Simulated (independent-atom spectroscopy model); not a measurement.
## X-ray fluorescence of BaCe₂EuO₆

Material: BaCe₂EuO₆, density 6.491 g/cm³ (from a DFT-relaxed cell). Calculated with the Sherman equation for a thick sample under monochromatic light: primary fluorescence only, ideal detector. Only a fixed set of main lines is modelled (Kα, Kβ; from Sc Lℓ, Lη, Lα, Lβ1-4,6,15, Lγ1-3; from Gd Mα and Mβ, which are rough), and Siegbahn partners within 80 eV are merged at their weighted mean. Lines under 1 keV or 0.3 % are left out.

Conditions: 20.216 keV photons, incidence 45°, take-off 45° from the surface.

```tsv
energy (keV)	assignment	relative intensity	depth (μm)
3.954	Ba Lℓ	0.90	2.2
4.289	Ce Lℓ	3.0	2.7
4.331	Ba Lη	0.48	2.8
4.465	Ba Lα1,2	31.2	3.0
4.730	Ce Lη	1.6	3.4
4.827	Ba Lβ1	22.2	3.6
4.838	Ce Lα1,2	100.0	3.6
4.897	Ba Lβ3,4	14.7	3.7
4.994	Ba Lβ6	0.35	3.9
5.157	Ba Lβ2,15	6.9	4.1
5.177	Eu Lℓ	4.5	4.2
5.263	Ce Lβ1	54.4	3.3
5.276	Ce Lβ4	12.7	3.3
5.363	Ce Lβ3	20.1	3.4
5.434	Ce Lβ6	0.88	3.5
5.531	Ba Lγ1	3.7	3.7
5.613	Ce Lβ2,15	17.1	3.8
5.804	Ba Lγ2,3	2.2	2.4
5.817	Eu Lη	1.1	2.5
5.843	Eu Lα1,2	64.7	2.5
6.054	Ce Lγ1	7.1	2.6
6.335	Ce Lγ2,3	5.6	2.5
6.438	Eu Lβ4	8.0	2.5
6.457	Eu Lβ1	41.2	2.6
6.571	Eu Lβ3	11.2	2.5
6.617	Eu Lβ6	0.62	2.5
6.844	Eu Lβ2,15	11.8	2.7
7.484	Eu Lγ1	8.0	2.9
7.784	Eu Lγ2,3	5.4	2.9
```

The depth is the 1/e sampling depth of each line in this geometry.

No peak is listed for O: its lines are not excited, lie outside the range or fall under the cut.
